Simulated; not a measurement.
An input:

Input:
```yaml
crystal:
  lattice:
    - [3.4225427419, 1.9760059734, 3.3612786654]
    - [-3.4225427419, 1.9760059734, 3.3612786654]
    - [0.0, -3.9520119467, 3.3612786654]
  atoms:
    - { symbol: C, position: [0.0, 0.793280467, 0.206719533] }
    - { symbol: C, position: [0.0, 0.5885466355, 0.4114533645] }
    - { symbol: C, position: [0.206719533, 0.793280467, 0.0] }
    - { symbol: C, position: [0.4114533645, 0.5885466355, 0.0] }
    - { symbol: C, position: [0.206719533, 0.0, 0.793280467] }
    - { symbol: C, position: [0.4114533645, 0.0, 0.5885466355] }
    - { symbol: C, position: [0.0, 0.206719533, 0.793280467] }
    - { symbol: C, position: [0.0, 0.4114533645, 0.5885466355] }
    - { symbol: C, position: [0.793280467, 0.206719533, 0.0] }
    - { symbol: C, position: [0.5885466355, 0.4114533645, 0.0] }
    - { symbol: C, position: [0.793280467, 0.0, 0.206719533] }
    - { symbol: C, position: [0.5885466355, 0.0, 0.4114533645] }
kpoints:
  mp_grid: { grid: [6, 6, 6] }
hamiltonian:
  xc: r2scan
  dispersion: d4
  pseudopotentials: { kind: paw }
scf:
  occupations: { method: gaussian, width: 0.01 }
relax:
  f_tol: 0.002
  max_steps: 60
  cell: { stress_tol: 0.03 }
output: { eigenvalues: true }
```

**Question.** How many symmetry operations and irreducible k-points will the run report?

**Answer.** 12 operations, 32 of 216 k-points.

**Question.** With a cutoff of 500 eV, how many plane waves at Γ?

**Answer.** 3493.

It took very roughly 90 core-seconds on shared server cores.

Space group R-3m. The start of the workflow was typed in or built on a structure type; the Crystallography Open Database files this formula in space group No. 166, but the cells were not matched. It is not the phase usual at ambient conditions (space group No. 194, 227). Symmetry was held in the r²SCAN+D4 relaxation; its stability against distortions is not shown here.

Potentials: the later of the program's two PAW sets.

The program is a plane-wave DFT code.
